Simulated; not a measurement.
TiS2:
Space group P-3m1 (No. 164); a = b = 3.4148 Å, c = 5.7891 Å, α = β = 90.00°, γ = 120.00°

| atom | site | symmetry | x | y | z |
|---|---|---|---|---|---|
| Ti | 1a | -3m. | 0.0000 | 0.0000 | 0.0000 |
| S | 2d | 3m. | 0.3333 | 0.6667 | 0.2421 |

Relaxed with the unnamed program at the r²SCAN+D4 level (PAW). Indices refer to the conventional cell of P-3m1, a = b = 3.415 Å, c = 5.789 Å, α = β = 90.00°, γ = 120.00°.

Problem. Simulate the powder diffraction pattern (Co Kα, λ = 1.79026 Å; lines above 1 %) up to 2θ = 90°.

Solution. Simulated powder pattern, Co Kα, λ = 1.79026 Å (kinematic, ideal powder, no thermal factors, no anomalous dispersion; the 30 strongest lines at most, above 1 %, up to 2θ = 90°):

| 2θ (°) | d (Å) | I/Imax (%) | hkl |
|---|---|---|---|
| 17.79 | 5.789 | 66 | (0001) |
| 35.24 | 2.957 | 2.6 | (1 0 -1 0) |
| 36.03 | 2.895 | 1.5 | (0002) |
| 39.74 | 2.634 | 100 | (0 1 -1 1)+(1 0 -1 1) |
| 51.28 | 2.069 | 55 | (0 1 -1 2)+(1 0 -1 2) |
| 55.27 | 1.930 | 1.6 | (0003) |
| 63.24 | 1.707 | 28 | (1 1 -2 0) |
| 66.27 | 1.638 | 9.7 | (1 1 -2 1) |
| 67.27 | 1.616 | 21 | (1 0 -1 3)+(0 1 -1 3) |
| 76.41 | 1.447 | 5.1 | (0004) |
| 77.34 | 1.433 | 13 | (2 0 -2 1)+(0 2 -2 1) |
| 85.65 | 1.317 | 12 | (2 0 -2 2)+(0 2 -2 2) |
| 88.86 | 1.279 | 2.3 | (1 1 -2 3) |

The r²SCAN+D4 relaxation kept the symmetry of its start; phonons on a q-mesh show no instability. The run is not spin-polarised.

Potentials: the later of the program's two PAW sets.
